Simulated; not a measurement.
According to PBE+D3(BJ) (plane waves, PAW), MoSe$_{2}$ in the trigonal phase (R3m; Mo on 3a, Se on 3a, Se on 3a) relaxes to a = 3.283 Å, c = 18.991 Å. Mo has 6 nearest neighbours from 2.53 Å (trigonal prismatic); Se on 3a has 3 nearest neighbours from 2.53 Å (trigonal pyramidal); Se on 3a has 3 nearest neighbours from 2.53 Å (trigonal pyramidal). Against the elements it lies at -0.68 eV/atom, with no fitted shifts.

It is gapped at this level: 0.74 eV (indirect). HSE06 on the same cell gives 1.22 eV. Gap from PBE+D3(BJ) with spin–orbit coupling: 0.72 eV. The electron mass is 0.47, 0.54, 0.72 mₑ (principal values). The hole mass is 0.73, 0.73, 1.6 mₑ (principal values).

An equation-of-state fit gives a bulk modulus of 44.8 GPa. The relaxed-ion elastic constants in GPa are C11 = 186, C12 = 42.8, C13 = 17.9, C14 = 5.9, C33 = 57.8, C44 = 23.0. The elastic constants imply a Debye temperature near 290 K. Perturbation theory gives ε∞ = 17.3 (xx = yy), 9.19 (zz). Letting the ions move raises it to ε0 = 17.9 (xx = yy), 9.36 (zz). Born charges are Mo -1.57, Se +0.75 to +0.82 e. Without the LO–TO term the highest mode at Γ lies at 346 cm^-1. Bader charges are Mo +0.96, Se -0.48 e.

The workflow started from a Materials Project entry (that database holds measured and hypothetical structures alike); the Crystallography Open Database copy checked does not list it. It is not the phase usual at ambient conditions (space group No. 194). Symmetry was held in the PBE+D3(BJ) relaxation; of distortions, only those at the zone centre were tested. No spin polarisation was allowed. The references are the lowest solids computed at this level, not always the standard phases. Scalar-relativistic: spin–orbit coupling is off unless named, which matters more the heavier the elements.

Potentials: the later of the program's two PAW sets.
